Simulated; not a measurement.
The relaxed structure here is a generated cell of Cd: the first start was made by placing the elements on the sites of a structure type, and the end was not matched to a known phase here, so it may be hypothetical. Known forms of Cd include space group No. 194.

A relaxed structure of Cd. Space group Pm-3n (No. 223). All values below come from r2SCAN (plane waves to 500 eV, PAW, scalar-relativistic).

Space group Pm-3n (No. 223); a = 5.605 Å, b = 5.605 Å, c = 5.605 Å, α = 90.00°, β = 90.00°, γ = 90.00°

| atom | site | symmetry | x | y | z |
|---|---|---|---|---|---|
| Cd | 6c | -4m.2 | 0.0000 | 0.5000 | 0.2500 |
| Cd | 2a | m-3. | 0.0000 | 0.0000 | 0.0000 |

```json
{
  "volume_per_atom": "22.01 Å³",
  "band_gap": "zero (metallic)",
  "Density of states at the Fermi level": "about 0.34 states/eV/atom (0.05 eV Fermi–Dirac broadening, 9×9×9 k-mesh)",
  "shortest_distances": "Cd–Cd 2.80 Å",
  "k-mesh": "9×9×9"
}
```

Band energies at high-symmetry points (eV from the Fermi level; labels of this space group; no spin-orbit coupling), from −5 eV up to 4.5 eV:

| point | energies |
|---|---|
| Γ | -3.07 -2.99 -2.99 -2.96 -2.96 -2.96 1.50 1.50 2.33 2.33 2.33 2.35 2.87 2.87 2.87 3.50 3.50 3.50 |
| X | -2.17 -2.17 -1.66 -1.66 -1.57 -1.57 -0.99 -0.99 3.15 3.15 3.70 3.70 4.07 4.07 4.40 4.40 |
| M | -1.29 -1.00 -0.33 -0.33 -0.01 -0.01 0.70 0.95 |
| R | -4.61 -4.61 -4.61 -4.61 -4.61 -4.61 -4.48 -4.48 |

No spin polarisation in the result.

The run could not lose the symmetry of its start, so the end can be a saddle point.

All atoms sit on sites fixed by symmetry, so only the cell could relax.
